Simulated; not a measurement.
Rb$_{2}$MnF$_{5}$:
```xyz
16
Lattice="-4.2576 4.2576 4.1543 4.2576 -4.2576 4.1543 4.2576 4.2576 -4.1543" Properties=species:S:1:pos:R:3 pbc="T T T"
Rb    -2.1288     2.1288     2.0771
Rb     2.1288     2.1288     2.0771
Mn     0.0000     0.0000     0.0000
F      0.0000     0.0000     2.0771
F      0.0000     6.6549     0.0000
F      0.0000     1.8602     0.0000
F      1.8602     0.0000     4.1543
F      2.3973     4.2576     0.0000
Rb     2.1288    -2.1288     2.0771
Rb     2.1288     2.1288    -2.0771
Mn     0.0000     0.0000     4.1543
F      0.0000     0.0000     6.2314
F      4.2576     2.3973     0.0000
F      0.0000     1.8602     4.1543
F      1.8602     0.0000     0.0000
F      6.6549     0.0000     0.0000
```
The run started spin-polarised and ended antiferromagnetic, with the two Mn atoms of the cell antiparallel.

Relaxed with r²SCAN. Special points in fractions of this cell's reciprocal vectors: Γ (0.000, 0.000, 0.000); X (0.000, 0.000, 0.500); M (-0.500, 0.500, 0.500); Z (0.488, 0.488, -0.488); Z0 (-0.488, 0.512, 0.488); P (0.250, 0.250, 0.250); N (0.000, 0.500, 0.000).

List the band energies nearest the valence-band maximum at these points for r²SCAN (plane waves, PAW).

In eV from the valence-band maximum; about four levels below and three above (degenerate sets whole), none deeper than 8.9 eV; points with the same levels are listed once.

| k | below | above |
|---|---|---|
| Γ ↑ | -2.02 -1.73 -1.73 -0.27 | 1.65 3.05 3.13 3.13 |
| X ↑ | -1.97 -1.71 -1.70 -0.26 | 1.70 3.05 3.13 3.13 |
| M ↑ | -1.92 -1.68 -1.68 -0.26 | 1.66 3.07 3.14 3.14 |
| P ↑ | -1.97 -1.71 -1.71 0.00 | 1.70 3.06 3.12 3.12 |
| N ↑ | -1.97 -1.71 -1.71 0.00 | 1.68 3.06 3.12 3.13 |

Space group P4/mmm. The workflow started from a Materials Project entry (that database holds measured and hypothetical structures alike); the Crystallography Open Database copy checked does not list it. Whether it is the stable phase at ambient conditions was not checked. The cell was relaxed with r²SCAN under the symmetry of its start, as lowered by the spin order; its stability against distortions is not shown here. The final state is antiferromagnetic, chosen from 5 collinear starts compared on coarse meshes (ties went to the first, and starts can fall back to one state), not a proven ground state. Other orbital occupations within this spin state were not tried. No Hubbard U is applied. Point labels and valley counts follow the cell and symmetry of the run, lower than the named group. Scalar-relativistic: spin–orbit coupling is off unless named, which matters more the heavier the elements.

Potentials: the later of the program's two PAW sets.
